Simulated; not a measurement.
An input:

Input:
```yaml
crystal:
  lattice:
    - [0.0, 4.7825375856, 4.7825375856]
    - [4.7825375856, 0.0, 4.7825375856]
    - [4.7825375856, 4.7825375856, 0.0]
  atoms:
    - { symbol: Rb, position: [0.75, 0.75, 0.75] }
    - { symbol: Rb, position: [0.25, 0.25, 0.25] }
    - { symbol: Rb, position: [0.5, 0.5, 0.5] }
    - { symbol: Y, position: [0.0, 0.0, 0.0] }
    - { symbol: F, position: [0.7744850684, 0.2255149316, 0.2255149316] }
    - { symbol: F, position: [0.2255149316, 0.7744850684, 0.7744850684] }
    - { symbol: F, position: [0.2255149316, 0.7744850684, 0.2255149316] }
    - { symbol: F, position: [0.7744850684, 0.2255149316, 0.7744850684] }
    - { symbol: F, position: [0.2255149316, 0.2255149316, 0.7744850684] }
    - { symbol: F, position: [0.7744850684, 0.7744850684, 0.2255149316] }
kpoints:
  mp_grid: { grid: [5, 5, 5] }
hamiltonian:
  xc: r2scan
  pseudopotentials: { kind: paw }
scf:
  occupations: { method: gaussian, width: 0.01 }
relax:
  f_tol: 0.002
  max_steps: 60
  cell: { stress_tol: 0.008 }
output: { eigenvalues: true }
```

Question: How many symmetry operations and irreducible k-points will the run report?

Answer: 48 operations, 10 of 125 k-points.

Question: With a cutoff of 500 eV, how many plane waves at Γ?

Answer: 5601.

It took around 40 core-seconds (rough) on shared server cores.

Space group Fm-3m. The first step of the workflow began from a Materials Project structure, measured or hypothetical; the Crystallography Open Database copy checked does not list it. COD files the formula under space group No. 139, so this cell is another polymorph or a model. Its standing as an ambient phase is unchecked. The r²SCAN relaxation kept the symmetry of its start; its stability against distortions is not shown here. No spin polarisation was allowed.

Potentials: the later of the program's two PAW sets.

The program is a plane-wave DFT code.
